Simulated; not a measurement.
Question: WSe2 (CdI2 type, space group No. 164) is relaxed with PBE (plane waves, PAW). What lattice parameters of the conventional cell result?

Answer: a = 3.296 Å, c = 7.377 Å.

Question: Give the free coordinates with the occupied sites.

Answer: In one choice of origin and axes:

```json
[
 {"atom": "W", "site": "1a", "symmetry": "-3m.", "x": "0.0000", "y": "0.0000", "z": "0.0000"},
 {"atom": "Se", "site": "2d", "symmetry": "3m.", "x": "0.3333", "y": "0.6667", "z": "0.2333"}
]
```

Question: Is it a metal or does it have a gap at this level?

Answer: No gap at this level.

Space group P-3m1 (CdI2 type). The cell is a constructed one: a structure type filled with these elements; the Crystallography Open Database copy checked does not list it. It is not the phase usual at ambient conditions (space group No. 194). The PBE relaxation kept the symmetry of its start; whether a distortion lowers the energy is not shown. The run is not spin-polarised. A crystal of weakly bound layers computed without a dispersion correction: the cell and the soft elastic constants depend strongly on that. Scalar-relativistic: spin–orbit coupling is off unless named, which matters more the heavier the elements.

Potentials: the later of the program's two PAW sets.
